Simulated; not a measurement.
Hg (diamond, space group No. 227) under volume change, DFT-PBE with PAW potentials, scaled uniformly.

```csv
V (Å³/atom),E − E(relaxed) (meV/atom),P (GPa),gap on the k-mesh (eV)
51.158,3.8,0.27,0.00
52.844,1.5,0.16,0.00
54.531,___,___,___
56.217,0.0,0.00,0.39
57.904,0.3,-0.05,0.58
59.590,1.1,-0.09,0.76
61.277,___,___,___
```

Some entries are withheld; supply them.


- 61.277, E − E(relaxed) (meV/atom): 2.2
- 61.277, P (GPa): -0.12
- 61.277, gap on the k-mesh (eV): 0.93
- 54.531, E − E(relaxed) (meV/atom): 0.4
- 54.531, P (GPa): 0.07
- 54.531, gap on the k-mesh (eV): 0.19

What does a third-order Birch–Murnaghan fit give for V₀, B₀ and B′?

V₀ = 56.20 Å³/atom, B₀ = 2.0 GPa, B′ = 7.8.

Space group Fd-3m (diamond). The cell is a constructed one: a structure type filled with these elements; neither database checked (COD, Materials Project) lists it. It is not the usual solid phase (space group No. 166). The PBE relaxation kept the symmetry of its start; phonons on a q-mesh show weakly imaginary modes. The substance is a gas or liquid at ambient conditions. Scalar-relativistic: spin–orbit coupling is off unless named, which matters more the heavier the elements.

Potentials: the later of the program's two PAW sets.
